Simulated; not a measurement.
# LiTmH4 and its competing phases

Level of theory: DFT PBE, scalar-relativistic, plane waves, PAW, and for the lanthanide a 4f-in-core norm-conserving potential. The cells use cutoffs of 420 to 690 eV and Γ-centred k meshes spaced about 0.3 Å⁻¹ or finer (0.25 for metals, 2π included). No spin polarisation.

Formation energies are uncorrected and refer to the elements' standard structures at the same level (H₂ as a molecule).

All energies are static (0 K, no zero-point motion). With hydrogen, zero-point motion can shift formation energies by some tens of meV/atom.

The competitors are the elements and 3 reference phases of this chemical system (from databases or known types: LiH, TmH2, TmH3), relaxed at the same level; other known phases may be missing.

The candidate was reached from: a relaxed cell, shaken at random and relaxed again.

```yaml
crystal:
  lattice:
    - [3.43573, 0.00000, 0.00000]
    - [0.00000, 5.69207, 0.00000]
    - [0.00000, 0.00000, 6.06504]
  atoms:
    - { symbol: Li, position: [0.00000, 0.50447, 0.07265] }
    - { symbol: Li, position: [0.50000, 0.49554, 0.57265] }
    - { symbol: Tm, position: [0.00000, 0.96221, 0.72474] }
    - { symbol: Tm, position: [0.50000, 0.03779, 0.22474] }
    - { symbol: H, position: [0.50000, 0.19145, 0.68362] }
    - { symbol: H, position: [0.00000, 0.12740, 0.41609] }
    - { symbol: H, position: [0.50000, 0.83556, 0.52491] }
    - { symbol: H, position: [0.00000, 0.80855, 0.18362] }
    - { symbol: H, position: [0.50000, 0.87260, 0.91609] }
    - { symbol: H, position: [0.50000, 0.41331, 0.23301] }
    - { symbol: H, position: [0.00000, 0.58669, 0.73301] }
    - { symbol: H, position: [0.00000, 0.16444, 0.02491] }
```

The lowest competing mixture at this composition:

```json
{"phase": "LiH", "space group": "Fm-3m (No. 225)", "source": "textbook type", "share of atoms": "0.3333", "ΔE_f (eV/atom)": "-0.417"}
{"phase": "TmH3", "space group": "P-3c1 (No. 165)", "source": "Materials Project", "share of atoms": "0.6667", "ΔE_f (eV/atom)": "-0.602"}
```

Q: What are the hull's energy here, the candidate's formation energy and its margin?

A: The hull lies at -0.540 eV/atom, the weighted sum of the last column. The candidate has -0.510 eV/atom, which is 30 meV/atom above it (31 meV/atom from unrounded values). The candidate matches no cell in the subsets of the Crystallography Open Database and the Materials Project at hand. That margin is within the range where metastable phases are often made. Phonons aren't part of this comparison.

The lanthanide is trivalent by construction, without f bands, f moments or other valences. The reference runs of the other elements, and any phases without the lanthanide, used 420 eV, which shifts energies against them by under 10 meV/atom. The lanthanide's reference is the lowest of its hcp, dhcp and fcc cells.
